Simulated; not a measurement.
**SnGeSe2 (P2_1/m) at 2 levels of theory**

One geometry, relaxed with PBE; plane waves with PAW potentials, scalar-relativistic. No spin polarisation. Gaps are the least over mesh and band path; pressure is positive in compression.

```cif
data_structure
_symmetry_space_group_name_H-M 'P 1'
_symmetry_Int_Tables_number 1
_cell_length_a 4.5615
_cell_length_b 4.0426
_cell_length_c 11.5471
_cell_angle_alpha 90.000
_cell_angle_beta 91.002
_cell_angle_gamma 90.000
_cell_volume 212.90
loop_
_atom_site_label
_atom_site_type_symbol
_atom_site_fract_x
_atom_site_fract_y
_atom_site_fract_z
_atom_site_occupancy
Sn1 Sn 0.10838 0.25000 0.12488 1
Sn2 Sn 0.89162 0.75000 0.87512 1
Ge1 Ge 0.36380 0.25000 0.62451 1
Ge2 Ge 0.63620 0.75000 0.37549 1
Se1 Se 0.47370 0.25000 0.84597 1
Se2 Se 0.00669 0.25000 0.36086 1
Se3 Se 0.99331 0.75000 0.63914 1
Se4 Se 0.52630 0.75000 0.15403 1
```

```
level  cutoff (eV)  k mesh  gap (eV)  pressure (GPa)
  PBE          420   6×8×4      0.65             0.0
```

Problem. What comes out on the same cell with PBEsol?

Solution.
```
 level  cutoff (eV)  k mesh  gap (eV)  pressure (GPa)
PBEsol          420   6×8×4      0.59            -2.7
```

The cell holds layers, chains or molecules and no dispersion correction was added, so their binding is poorly described.

It was reached by relaxing an invented guess, and it needn't be the stable form of this composition.

Wall time of the runs with 8 atoms in the input, where recorded: PBEsol single point, 4.2 min; PBE single point, 4.5 min; PBE cell relaxation, 7.5 min. They ran on one thread of Intel Xeon Platinum 8488C (Sapphire Rapids). Launch command: `dft run input.yaml --threads 1 --pin off --max-ram 2560MiB --backend cpu --events-out ev --progress --plain --runs-dir out`. This isn't a like-for-like benchmark. The hosts were shared, and the program was a development build.
